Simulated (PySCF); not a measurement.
**CH4NO+ (SMILES NC=[OH+]): values from several kinds of calculation**

**Molecular properties.** Highest occupied level: -14.61 eV (PBE/def2-TZVPD, PySCF) [1]. Highest occupied level: -16.08 eV (PBE0/def2-TZVPD, PySCF) [1]. Highest occupied level: -18.46 eV (ωB97X/def2-TZVPD, PySCF) [2]. Orbital gap: 6.27 eV (PBE/def2-TZVPD, PySCF) [1]. Orbital gap: 8.88 eV (PBE0/def2-TZVPD, PySCF) [1]. Orbital gap: 13.63 eV (ωB97X/def2-TZVPD, PySCF) [2].

[1] gas phase, geometry B3LYP-D3(BJ)/def2-TZVP. [2] gas phase, geometry PBE-D3(BJ)/def2-TZVP.

Read each number with its level of theory.
